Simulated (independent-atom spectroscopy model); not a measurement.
## NbFeF₆: X-ray fluorescence

Material: NbFeF₆, density 3.656 g/cm³ (from a cell in the Crystallography Open Database). Calculated with the Sherman equation for a thick sample under monochromatic light: primary fluorescence only, ideal detector. Only a fixed set of main lines is modelled (Kα, Kβ; from Sc Lℓ, Lη, Lα, Lβ1-4,6,15, Lγ1-3; from Gd Mα and Mβ, which are rough), and Siegbahn partners within 80 eV are merged at their weighted mean. Lines under 1 keV or 0.3 % are left out.

Input settings:

```yaml
task: "xrf"
elements: ["Nb", "Fe", "F"]
counts: [1, 1, 6]
density: 3.656   # g/cm^3
photon_energy: 17.479   # keV
incidence_angle: 60   # deg
take_off_angle: 40   # deg
```

Conditions: 17.479 keV photons, incidence 60°, take-off 40° from the surface.

```
energy (keV)  assignment  relative intensity  depth (μm)
       2.166    Nb Lα1,2                0.71         2.0
       6.400    Fe Kα1,2               100.0          13
       7.058    Fe Kβ1,3                17.1          17
```

The depth is the 1/e sampling depth of each line in this geometry.

No peak is listed for F: its lines are not excited, lie outside the range or fall under the cut.
